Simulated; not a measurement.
ZnO (wurtzite, P6_3mc) at seven volumes, the unnamed program at the LDA level (PAW), shape and atoms relaxed at each. One row is withheld.

| V (Å³/atom) | P (GPa) | gap on the k-mesh (eV) |
|---|---|---|
| 10.313 | 18.76 | 0.94 |
| 10.653 | 11.45 | 0.89 |
| 10.993 | 5.25 | 0.84 |
| 11.333 | 0.00 | 0.79 |
| 11.673 | -4.46 | 0.75 |
| 12.013 | -8.25 | 0.70 |
| 12.353 | ? | ? |

Problem. Fit the shown pressures and predict the withheld one.

Solution. P = (3/2)B₀(x^(7/2) − x^(5/2))[1 + (3/4)(B′ − 4)(x − 1)] with x = (V₀/V)^(2/3). Least squares on the six rows gives V₀ = 11.333 Å³/atom, B₀ = 161 GPa, B′ = 4.45. At V = 12.353, x = 0.9442 and P = -11.46 GPa. The run itself gave -11.47 GPa.

Problem. Do the same for the gap.

Solution. A parabola in y = ln(V/V₀) gives E_g = 0.79 + (-1.6)y + (0)y² eV, coefficients rounded; at y = 0.0862 the unrounded fit gives 0.66 eV. The run gave 0.66 eV.

The LDA relaxation kept the symmetry of its start; phonons on a q-mesh show no instability.

Potentials: the earlier of the program's two PAW sets. The files were generated under PBE; for other functionals the program regenerates the frozen cores, and for LDA and PBEsol the local potential too.
